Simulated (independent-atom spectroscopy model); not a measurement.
**Photoelectron survey of RbTiCl₃**

Material: RbTiCl₃, density 3.081 g/cm³ (from a DFT-relaxed cell). Simulated without chemical shifts from Dirac-Slater cross sections, dipole angular factors and TPP-2M paths; analyser transmission is flat. The TPP-2M gap parameter is set to 0, which shortens the paths if the solid is an insulator. Listed are full shells bound by more than 14 eV, with kinetic energy above 150 eV and area above 1 % of the strongest (a doublet is listed only if both partners pass the cuts on binding and kinetic energy, and then whole if its stronger partner passes 1 %); Auger lines and the 2s levels of N, O and F are left out, and shallow levels are bands in real solids.

Conditions: photon energy 1486.7 eV, 60° between source and analyser.

```csv
binding energy (eV),assignment,relative intensity
15.3,Rb 4p3/2,9.1
16.3,Rb 4p1/2,4.8
18.0,Cl 3s,12.4
30.5,Rb 4s,5.6
32.6,Ti 3p,17.5
58.7,Ti 3s,10.5
112.0,Rb 3d5/2,50.9
113.0,Rb 3d3/2,35.0
200.0,Cl 2p3/2,87.8
202.0,Cl 2p1/2,44.9
239.1,Rb 3p3/2,78.5
248.7,Rb 3p1/2,40.3
270.0,Cl 2s,100.0
326.7,Rb 3s,33.8
453.8,Ti 2p3/2,84.7
460.2,Ti 2p1/2,43.5
560.9,Ti 2s,51.8
```

Problem. How do the shares of the listed intensity compare with the atomic fractions?

Solution. Rb: 36.3 % of the intensity, 20.0 % of the atoms; Cl: 34.5 % of the intensity, 60.0 % of the atoms; Ti: 29.2 % of the intensity, 20.0 % of the atoms. Subshell cross sections and mean free paths differ from peak to peak.
